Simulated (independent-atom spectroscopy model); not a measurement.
Simulated: specular X-ray reflectivity by Parratt recursion with Névot-Croce roughness and Henke factors; no beam divergence or background; θ is the grazing angle of incidence, not 2θ. Photon energy 8047.8 eV (λ = 1.5406 Å).

Question: A film of Al lies on MgO (density 3.58 g/cm³, roughness 0.11 nm). What thickness, density and surface roughness give this curve?

```csv
θ (°),log₁₀ R
0.08,-0.01
0.11,-0.01
0.14,-0.01
0.17,-0.02
0.2,-0.03
0.23,-0.18
0.26,-0.12
0.29,-1.19
0.32,-1.05
0.35,-2.27
0.38,-1.89
0.41,-1.74
0.44,-2.61
0.47,-2.62
0.5,-2.20
0.53,-2.63
0.56,-3.76
0.59,-2.68
0.62,-2.73
0.65,-3.74
0.68,-3.38
0.71,-2.98
0.74,-3.34
0.77,-5.04
0.8,-3.43
0.83,-3.34
0.86,-4.07
0.89,-4.35
0.92,-3.61
0.95,-3.76
0.98,-5.14
1.01,-4.21
1.04,-3.86
1.07,-4.23
1.1,-5.78
1.13,-4.25
1.16,-4.14
1.19,-4.76
1.22,-5.11
1.25,-4.38
1.28,-4.46
1.31,-5.28
1.34,-4.95
1.37,-4.56
1.4,-4.79
1.43,-5.52
1.46,-4.94
1.49,-4.77
1.52,-5.12
1.55,-5.48
```

Answer: The curve was made with thickness 39 nm, density 2.38 g/cm³ and roughness 0.83 nm. In a fit the fringe spacing fixes the thickness, the fringe contrast the density (the film is lighter than the substrate, whose critical angle can dominate), and the decay at high angle the roughness. Three successive clear minima on this grid, from 1.22° to 1.43°, give λ/(2Δsin θ) ≈ 42 nm without a refraction correction.
